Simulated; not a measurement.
SiGe:
```
CELL_PARAMETERS angstrom
      3.19729     0.00000     0.00000
      0.00000     3.19729     0.00000
      0.00000     0.00000     3.19729
ATOMIC_POSITIONS crystal
  Ge 0.00000 0.00000 0.00000
  Si 0.50000 0.50000 0.50000
```

Relaxed with PBEsol. Special points in fractions of this cell's reciprocal vectors: Γ (0.000, 0.000, 0.000); X (0.000, 0.500, 0.000); M (0.500, 0.500, 0.000); R (0.500, 0.500, 0.500).

**Question.** List the band energies nearest the Fermi level at these points for the unnamed program at the PBEsol level (PAW).

**Answer.** In eV from the Fermi level; about four levels below and three above (degenerate sets whole), none deeper than 8.9 eV; … stands for higher levels left out; points with the same levels are listed once.

```json
[
 {"k": "Γ", "below": "-0.75 -0.56 -0.56 -0.56", "above": "3.33 3.33 …"},
 {"k": "X", "below": "–", "above": "2.82 2.82 3.00 3.00"},
 {"k": "M", "below": "-7.75 -6.62 -6.05 -6.05", "above": "4.63 5.21 7.41 7.41"},
 {"k": "R", "below": "-2.58 -2.58 -2.58 -2.24 -2.24 -2.24", "above": "…"}
]
```

Space group Pm-3m (CsCl type). The cell is a constructed one: a structure type filled with these elements; neither database checked (COD, Materials Project) lists it. Whether it is the stable phase at ambient conditions was not checked. Symmetry was held in the PBEsol relaxation. At this level the phase is mechanically unstable. Scalar-relativistic: spin–orbit coupling is off unless named, which matters more the heavier the elements.

Potentials: the earlier of the program's two PAW sets. The files were generated under PBE; for other functionals the program regenerates the frozen cores, and for LDA and PBEsol the local potential too.
